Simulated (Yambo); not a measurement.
Yambo run on SiO2 (space group Fd-3m, No. 227). The wavefunctions come from this Quantum ESPRESSO step (PBEsol, PseudoDojo standard norm-conserving files, scalar-relativistic):

```
&CONTROL
  calculation = 'nscf'
  pseudo_dir = './pseudo'
  outdir = './out'
/
&SYSTEM
  ibrav = 0
  nat = 6
  ntyp = 2
  ecutwfc = 84.0
  ecutrho = 336.0
  occupations = 'fixed'
  force_symmorphic = .true.
  nbnd = 185
/
&ELECTRONS
  conv_thr = 6.000000000000001e-09
  diago_full_acc = .true.
  diago_thr_init = 1e-08
/
ATOMIC_SPECIES
O 15.9990 O.upf
Si 28.0850 Si.upf
CELL_PARAMETERS angstrom
  0.000000000000   3.699365000000   3.699365000000
  3.699365000000   0.000000000000   3.699365000000
  3.699365000000   3.699365000000   0.000000000000
ATOMIC_POSITIONS crystal
O   0.625000000000   0.625000000000   0.125000000000
O   0.625000000000   0.125000000000   0.625000000000
O   0.625000000000   0.625000000000   0.625000000000
O   0.125000000000   0.625000000000   0.625000000000
Si   0.750000000000   0.750000000000   0.750000000000
Si   0.500000000000   0.500000000000   0.500000000000
K_POINTS automatic
4 4 4 0 0 0
```

Yambo input:

```
rim_cut
gw0
dyson
el_el_corr
HF_and_locXC
ppa
em1d
RandQpts= 1000000
RandGvec= 1 Ry
EXXRLvcs= 84 Ry
VXCRLvcs= 336 Ry
Chimod= "HARTREE"
% BndsRnXp
 1 | 182 |
%
NGsBlkXp= 8 Ry
% LongDrXp
 1.0 | 1.0 | 1.0 |
%
PPAPntXp= 27.2114 eV
% GbndRnge
 1 | 182 |
%
GTermKind= "BG"
DysSolver= "n"
ExtendOut
% QPkrange
 1 | 1 | 16 | 17 |
 3 | 3 | 16 | 17 |
 7 | 7 | 16 | 17 |
 8 | 8 | 16 | 17 |
%
```

k points by index: 1 = Γ, 3 = L, 7 = X, 8 = W.

Table of the .qp output:

```
#    K-point    Band    Eo [eV]    E [eV]    E-Eo [eV]    Vxc [eV]    Vnlxc [eV]    Sc|Eo [eV]    Sc|E [eV]    dSc/dw|Eo [eV]    Re(Z)    Im(Z)
#
    1    16    -0.005753    -2.012185    -2.006432    -20.08723    -26.06750    3.541949    3.973837    -5.856994    0.822881    -0.001010
    1    17    5.574219    6.468852    0.894632    -8.167600    -4.496207    -2.667459    -2.776761    -3.324314    0.891133    -0.683537E-3
    3    16    0.000000    -1.990445    -1.990445    -20.10174    -26.08484    3.564093    3.992656    -5.858577    0.822842    -0.001009
    3    17    7.702231    9.214777    1.512546    -11.43775    -6.424483    -3.275215    -3.500726    -4.056828    0.870256    -0.780759E-3
    7    16    -0.675940    -2.767400    -2.091460    -19.41066    -25.47629    3.524691    3.974172    -5.847756    0.823111    -0.001068
    7    17    8.407754    9.623240    1.215486    -9.215636    -5.083629    -2.753134    -2.916522    -3.657595    0.881512    -0.707257E-3
    8    16    -0.814192    -2.950143    -2.135951    -19.12448    -25.27089    3.548616    4.010458    -5.883409    0.822224    -0.001049
    8    17    8.840059    9.838879    0.998821    -7.530355    -3.856154    -2.551859    -2.675381    -3.364921    0.889949    -0.729005E-3
```
(The two width columns are left out.) Convergence of these settings isn't established.

Geometry of the Materials Project entry, not relaxed at this level.

This is not the ordinary phase of the substance.
